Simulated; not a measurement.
CaZn₂As₂ in space group P-3m1 (No. 164; As on 2d, Ca on 1a, Zn on 2d) at seven volumes, DFT-PBE with PAW potentials, shape and atoms relaxed at each. One row is withheld.

| V (Å³/atom) | P (GPa) | gap on the k-mesh (eV) |
|---|---|---|
| 19.434 | 6.62 | 0.63 |
| 20.075 | 4.05 | 0.54 |
| 20.716 | 1.87 | 0.47 |
| 21.356 | 0.00 | 0.39 |
| 21.997 | ? | ? |
| 22.638 | -2.95 | 0.24 |
| 23.278 | -4.10 | 0.18 |

Question: Fit the shown pressures and predict the withheld one.

Answer: P = (3/2)B₀(x^(7/2) − x^(5/2))[1 + (3/4)(B′ − 4)(x − 1)] with x = (V₀/V)^(2/3). Least squares on the six rows gives V₀ = 21.357 Å³/atom, B₀ = 57.3 GPa, B′ = 4.29. At V = 21.997, x = 0.9805 and P = -1.59 GPa. The run itself gave -1.59 GPa.

Question: Do the same for the gap.

Answer: A parabola in y = ln(V/V₀) gives E_g = 0.39 + (-2.5)y + (0)y² eV; at y = 0.0295 that is 0.32 eV. The run gave 0.31 eV.

The workflow started from an entry of the Crystallography Open Database (COD). Whether it is the stable phase at ambient conditions was not checked. The cell was relaxed with PBE under the symmetry of its start; whether a distortion lowers the energy is not shown. Scalar-relativistic: spin–orbit coupling is off unless named, which matters more the heavier the elements.

Potentials: the later of the program's two PAW sets.
